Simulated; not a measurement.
# Two-dimensional HfP4Si2, first-principles data

HfP₄Si₂:
```xyz
7
Lattice="3.6173 0.0000 0.0000 -1.8086 3.1326 0.0000 0.0000 0.0000 45.0000" Properties=species:S:1:pos:R:3 pbc="T T F"
P      0.0000     2.0884    17.7875
Si     1.8086     1.0442    18.7494
P      1.8086     1.0442    20.9738
Hf     0.0000     0.0000    22.5000
P      0.0000     2.0884    24.0262
Si     0.0000     2.0884    26.2506
P      1.8086     1.0442    27.2125
```
Free-standing layer in the xy plane with vacuum along z and no interaction between images.

Method: plane-wave PAW PBE. Lattice and atoms are relaxed at this level; other levels are named.

Structure:

```
Property                                     Value
-------------------------------------  -----------
In-plane lattice                       a = 3.617 Å
Distance between the outermost nuclei       9.42 Å
```

Electronic structure:

```
Item                             Value
----------------------------  --------
Electronic character          metallic
Work function                  5.02 eV
Gap with spin–orbit coupling      none
```

Phonons:

```
Property                                           Value
-----------------------------  -------------------------
Highest zone-centre frequency                  540 cm^-1
Dynamical stability at Γ       no clearly imaginary mode
```

Space group P-3m1 (MA2Z4 (octahedral core, outer Z over the far inner Z)-type). The layer was typed in or built on a layer type; whether it exists free-standing was not checked. The cell was relaxed with PBE under the symmetry of its start. No spin polarisation was allowed. As this level gives no gap, phonon frequencies hold no LO–TO term and depend on the k-mesh and smearing (Fermi–Dirac, 0.1 eV here). Spin–orbit coupling is left out wherever it is not named.

Potentials: the later of the program's two PAW sets.
